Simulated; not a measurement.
TiPbO3 (tetragonal-perovskite type, space group P4mm), scan of one atom of the cell

TiPbO3 (tetragonal-perovskite type, space group P4mm)

```xyz
5
Lattice="3.8419 0.0000 0.0000 0.0000 3.8419 0.0000 0.0000 0.0000 4.4871" Properties=species:S:1:pos:R:3 pbc="T T T"
Ti     1.9210     1.9210     2.1316
Pb     0.0000     0.0000     0.1059
O      1.9210     1.9210     3.8729
O      1.9210     0.0000     1.6697
O      0.0000     1.9210     1.6697
```

In this cell atom 3 (O, nearest neighbour Ti at 1.741 Å; its periodic images, 3.8 Å or more away, move with it) is moved by s along Cartesian [110], unit vector (0.707, 0.707, 0.000); all other atoms and the cell stay fixed.

Computed with r2SCAN (plane waves to 500 eV, PAW, scalar-relativistic). k mesh 7×7×6 (Γ-centred), Fermi-Dirac smearing 0.05 eV. Energies are smeared free energies. Compression counts positive. F∥ is the force on the atom along that direction. F⊥ is the part of the force across the line. Spin-orbit coupling is left out, though Pb is heavy. TiPbO3 is run without spin polarisation. TiPbO3 was relaxed with its symmetry unable to fall. The zero of ΔE is the undisplaced structure.

| s (Å) | ΔE (meV/cell) | |F⊥| (eV/Å) | P (GPa) | F∥ (eV/Å) |
|---|---|---|---|---|
| -0.170 | 52.1 | 0.143 | -0.09 | 0.625 |
| -0.136 | 33.1 | 0.093 | -0.07 | 0.493 |
| -0.102 | 18.5 | 0.053 | -0.04 | 0.366 |
| -0.068 | 8.2 | 0.024 | -0.02 | 0.242 |
| -0.034 | 2.0 | 0.007 | -0.01 | 0.120 |
| 0.000 | 0.0 | 0.001 | -0.01 | 0.000 |
| 0.034 | 2.0 | 0.007 | -0.01 | -0.120 |
| 0.068 | 8.2 | 0.024 | -0.02 | -0.242 |
| 0.102 | 18.5 | 0.053 | -0.04 | -0.366 |
| 0.136 | 33.1 | 0.093 | -0.07 | -0.493 |
| 0.170 | 52.1 | 0.143 | -0.09 | -0.625 |

Key numbers:

- Energy at s = 0.170 Å = 52.1 meV/cell
- Force along the line at s = -0.170 Å = 0.625 eV/Å
- Symmetry of the curve = even: the same for both signs
- Shape of the curve = a single well with its minimum at or next to zero displacement
- Force constant k = d²E/ds² at s = 0 (finite differences) = 3.54 eV/Å²
- Harmonic estimate at the end of the scan = ½ks² = 51.1 meV/cell against the computed 52.1 meV/cell, so the well is close to harmonic there

(For displaced atoms, the force is minus the slope of the energy, and its curvature is a force constant, which sets phonon frequencies.)
